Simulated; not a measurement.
## Heat spreaders: bulk value against film value

A high bulk conductivity rests on phonons with long mean free paths, and thin layers cut exactly those.

The yardstick is Si. Boundaries 200 nm apart add a scattering rate |v|/L to each mode. Flux 2 GW/m² across the layer.

### Data

Levels of theory: bulk κ: r²SCAN, phonon Boltzmann equation with three-phonon and isotope scattering, 300 K, full solution, mean over directions; bulk κ by relaxation time, film κ, the median mean free path: r²SCAN, phonon Boltzmann equation with three-phonon and isotope scattering, 300 K, relaxation-time approximation.

Model: share kept = film value/bulk value, both by relaxation time; drop = flux × thickness/κ; relative value = κ_film/κ_film,ref.

```csv
crystal,bulk κ (W/(m·K)),"bulk κ, relaxation time (W/(m·K))",κ at 200 nm (W/(m·K)),median mean free path (nm),share kept (%),temperature drop (K),film κ (relative)
"Si (diamond type), reference",150,150,65,220,43,6.2,1.00
GaAs (zinc blende),48,45,24,150,53,17,0.37
LiCl (rock salt),4.4,4.2,3.8,10,90,110,0.058
cubic BN,780,700,290,270,41,1.4,4.5
GaSb (zinc blende),41,40,17,380,43,24,0.26
AlN (zinc blende),290,260,140,150,54,2.9,2.2
```

Runs started from generated or typed cells of the structure named: Si; GaAs; cubic BN; GaSb. Over 15 meV/atom above the lowest phase of their formula at hand: cubic BN (60 meV/atom, r²SCAN), AlN (24 meV/atom, r²SCAN). Spin–orbit coupling is left out unless named.

### Worked example

Arithmetic for AlN:

1. share kept: 100 × 140/260 = 54 %
2. temperature drop: 2 GW/m² × 200 nm/140 = 2.9 K
3. relative film κ: 140/65 = 2.2

### Result

In order of relative film κ, highest first: cubic BN (4.5 ± 0.81), AlN (2.2 ± 0.39), Si (1.00 ± 0.18), GaAs (0.37 ± 0.067), GaSb (0.26 ± 0.047), LiCl (0.058 ± 0.011). The ± follows from allowances picked for this note (film κ 15 %, 10 % for the model), carried to first order and added in quadrature, each row's own inputs moving alone; ≈ joins neighbours closer than their two ± added in quadrature. 2 of the 5 others clearly beat the reference on this figure.

The usual expectation is that bulk κ rises with the median mean free path (κ is heat capacity times speed times path, and the path varies most). These rows show that weakly (rank correlation 0.32 over 6 rows); without GaSb it is 0.82.

### Caveats

Four-phonon, defect and interface scattering are left out, and supercells and meshes follow a common rule, not a convergence test for each crystal. The rows are a sample and no shortlist: familiar crystals first, some related and some not, whatever their agreement with measurement; tables with many equal figures were not kept. As a rule kept out of such tables: 4f compounds, open-shell compounds run without a Hubbard term, cells found unstable in the tests at hand, cells close to a higher symmetry, and runs set to a pressure or over 12 % in volume from the crystal's fullest run.
